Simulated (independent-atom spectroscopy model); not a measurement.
Calculated for a thin film: kinematic factor at the mean atomic weight, Rutherford cross section in the laboratory frame with L'Ecuyer screening, area = atoms × cross section. Energy loss, isotope splitting and nuclear resonances are left out, resolution is ideal, and atoms about as light as the ion give no peak. Conditions: 1 MeV ⁴He ions, scattering angle 165°.

Task: Which composition gives this spectrum?

```tsv
energy (keV)	relative intensity
610	8.0
668	11.4
925	100.0
```

In this model the signal per atom, relative to the largest, is 0.0400 for the peak at 610, 0.0570 for the peak at 668, 1.00 for the peak at 925.

A. K₂HgS₂
B. K₂Hg₆S₇
C. K₂Hg₂S
D. K₆HgS₄

Result: A. Assignments: 610 S, 668 K, 925 Hg. Intensity over signal per atom gives S 8.0/0.0400 ≈ 200, K 11.4/0.0570 ≈ 200, Hg 100.0/1.00 ≈ 100, in the ratio 2 : 2 : 1.
